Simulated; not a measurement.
# Stress against strain in MgAu

```
CELL_PARAMETERS angstrom
3.25900 0.00000 0.00000
0.00000 3.25900 0.00000
0.00000 0.00000 3.25900
ATOMIC_POSITIONS crystal
Mg 0.50000 0.50000 0.50000
Au 0.00000 0.00000 0.00000
```

Atoms are numbered in the order listed.

The cell comes from COD entry 9008804, which wasn't checked; take it as a given geometry.

No spin–orbit coupling, which matters for the heavy atoms here.

Computed with an electronic-structure code, DFT, LDA, all-electron LAPW, scalar-relativistic.

Sampling and basis: a Γ-centred 13×13×13 k mesh, Fermi–Dirac smearing of 0.05 eV, basis error target 0.25 meV/atom, no spin polarisation.

The strain is applied along the Cartesian axes of the cell as listed (the other components stay zero). Fractional coordinates are held (clamped ions).

σ is the change of stress from the unstrained cell, whose pressure is -3.49 GPa (positive in compression); in σ tension is positive, so slopes are stress–strain coefficients at that pressure. In a metal the k mesh adds noise.

Only quantities that a quadratic follows smoothly over the whole series are listed; rougher ones are left out.

```csv
εxx = εyy,σzz (GPa),σxx (GPa)
-0.0200,-3.66,-3.93
-0.0100,-1.79,-1.81
0.0000,0.00,0.00
0.0200,2.83,3.13
```

**Question.** Fit the series and read off the stiffness at zero strain.

**Answer.** Least-squares fits y = p0 + p1 x + p2 x² to the rows give σzz (GPa): p1 = 163, p2 = -980; σxx (GPa): p1 = 176, p2 = -1100. So 2 C12 = 163 GPa and C11 + C12 = 176 GPa.

**Question.** One run, at εxx = εyy = 0.0100, is withheld. Predict its row.

**Answer.** The fits give 1.50, 1.68; the run gave 1.55, 1.63.

Cost: 5 timed runs behind this (inputs of 2 atoms) took 57 to 60 s of wall time each (median 57 s), on one thread of Arm Neoverse V2. Launch command: `dft run input.yaml --threads 1 --pin off --max-ram 3072MiB --backend cpu --events-out ev --progress --plain --runs-dir out`. The hosts were shared, and the program was a development build.
